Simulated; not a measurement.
Here is the system:

MgSc3N (anti-perovskite, Pm-3m), a = 4.5220 Å, b = 4.5220 Å, c = 4.5220 Å, α = 90.00°, β = 90.00°, γ = 90.00°.

This is the PBE-relaxed structure.

Problem. All from PBE in a plane-wave PAW code, unless another level is named. Predict the electronic character.

Solution. metallic (no gap).

Problem. Next, the density of states at the Fermi level?

Solution. 1.3 states/eV per atom (mean over ±0.08 eV).

Problem. Next, the formation energy from the elements (no fitted shifts)?

Solution. -0.79 eV/atom.

The start of the workflow was typed in or built on a structure type; neither database checked (COD, Materials Project) lists it. Its standing as an ambient phase is unchecked. Symmetry was held in the PBE relaxation; its stability against distortions is not shown here. The run is not spin-polarised. The volume moved by 18 % from the start of the relaxation. The references are the lowest solids computed at this level, not always the standard phases (solids in place of the gases).

Potentials: the earlier of the program's two PAW sets.
